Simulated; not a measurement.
TiPbO₃ (cubic perovskite, Pm-3m), DFT-LDA with PAW potentials, all energies at zero smearing, with the estimated change up to a 700 eV cutoff added, with one set of potentials and settings (totals compare only within such a set). Cell of 5 atoms (1 Ti, 1 Pb, 3 O): -15724.602 eV.

```tsv
element	reference phase	E (eV/atom)
Ti	P6/mmm, 3 atoms in the cell	-2450.3338
Pb	Fm-3m, 1 atoms in the cell	-11604.1474
O	C2/m, 4 atoms in the cell, spin-polarised	-552.6597
```

Formation energy per atom, worked out: (-15724.602 − 1×(-2450.3338) − 1×(-11604.1474) − 3×(-552.6597))/5 = -2.428 eV/atom (-234 kJ per mol of atoms), at 0 K, without zero-point energy or fitted corrections.

This is a known high-temperature phase of the composition, computed here at zero pressure and temperature. The LDA relaxation kept the symmetry of its start. At this level the phase is dynamically unstable (imaginary phonons). The run is not spin-polarised. The references are the lowest solids computed at this level, not always the standard phases (solids in place of the gases). Spin–orbit coupling is left out wherever it is not named.

Potentials: the earlier of the program's two PAW sets. The files were generated under PBE; for other functionals the program regenerates the frozen cores, and for LDA and PBEsol the local potential too.
